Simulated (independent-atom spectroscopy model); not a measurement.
**X-ray reflectivity of Ni / B₄C / PbS / GaAs**

Model calculation of the specular X-ray reflectivity by Parratt recursion with Névot-Croce roughness and Henke factors; no beam divergence or background; θ is the grazing angle of incidence, not 2θ. Photon energy 8047.8 eV; layers from the top.

```csv
layer,density (g/cm³),thickness (nm),roughness of its top (nm)
Ni,8.48,17.6,0.21
B₄C,2.35,3.75,0.21
PbS,6.74,2.2,0.27
GaAs,5.32,substrate,0.12
```

```
θ (°)  log₁₀ R
 0.09     0.00
 0.13    -0.01
 0.17    -0.01
 0.21    -0.01
 0.25    -0.02
 0.29    -0.02
 0.33    -0.04
 0.37    -0.09
 0.41    -0.26
 0.45    -1.06
 0.49    -1.45
 0.53    -0.96
 0.57    -1.10
 0.61    -1.79
 0.65    -2.81
 0.69    -1.67
 0.73    -1.53
 0.77    -1.77
 0.81    -2.55
 0.85    -3.19
 0.89    -2.24
 0.93    -2.11
 0.97    -2.32
 1.01    -2.93
 1.05    -3.68
 1.09    -3.01
 1.13    -2.85
 1.17    -2.94
 1.21    -3.07
 1.25    -3.12
 1.29    -3.29
 1.33    -3.78
 1.37    -3.79
 1.41    -3.23
 1.45    -3.03
 1.49    -3.13
 1.53    -3.61
 1.57    -7.27
 1.61    -3.65
 1.65    -3.25
 1.69    -3.21
 1.73    -3.47
 1.77    -4.25
 1.81    -4.76
 1.85    -3.77
 1.89    -3.53
 1.93    -3.58
 1.97    -3.90
 2.01    -4.74
 2.05    -4.87
 2.09    -4.12
 2.13    -3.90
 2.17    -3.93
 2.21    -4.20
 2.25    -4.78
 2.29    -5.04
 2.33    -4.51
 2.37    -4.29
 2.41    -4.28
 2.45    -4.42
```

The reflectivity stays below one half from 0.45° on. Away from its ends the grid shows 9 minima deeper than 0.02 in log₁₀ R, and log₁₀ R is -4.4 at 2.45°.
